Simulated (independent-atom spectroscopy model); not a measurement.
**LaGa₃Cu: electron backscattering and penetration**

Material: LaGa₃Cu, density 7.13 g/cm³ (from a cell in the Crystallography Open Database). Monte Carlo simulation with 6000 electron tracks, free-atom Dirac elastic cross sections and the Joy-Luo stopping power; no straggling, secondaries or channelling.

Input settings:

```yaml
task: "sem"
elements: ["La", "Ga", "Cu"]
counts: [1, 3, 1]
density: 7.13   # g/cm^3
beam_energy: [3, 7, 15]   # keV
tilt: 0   # deg
```

Beam tilt 0° from the normal.

```csv
beam (keV),backscatter coefficient,mean exit energy / beam energy,depth holding 99 % of tracks (nm),median deposition depth (nm),radius holding 90 % of exits (nm)
3,0.34,0.70,70,21,34
7,0.34,0.72,240,74,130
15,0.34,0.71,830,250,470
```

Run: 0.77 s of CPU time on 1 thread of Intel(R) Xeon(R) Processor @ 2.60GHz (shared host), peak memory 0.87 GiB.
